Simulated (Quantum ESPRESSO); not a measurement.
```
CdCl2
1.0
    3.81564     0.00000     0.00000
   -1.90782     3.30445     0.00000
    0.00000     0.00000    15.90000
Cl Cd
2 1
Direct
  0.66667   0.33333   0.08990
  0.33333   0.66667   0.91010
  0.00000   0.00000   0.00000
```

The layer was cut from Materials Project entry mp-22881 and relaxed with PBEsol in a cell 15.9 Å high, with the Coulomb interaction truncated along z.

**Question.** What does norm-conserving PBEsol (Quantum ESPRESSO, 102 Ry, without SOC) give for the electronic structure near the Fermi level?

**Answer.** The PBEsol gap is direct, 4.00 eV at Γ. The valence-band maximum lies 7.92 eV below the vacuum level. Spin-orbit splittings are left out.

This is a model layer cut from the bulk structure; whether it is stable on its own was not checked.
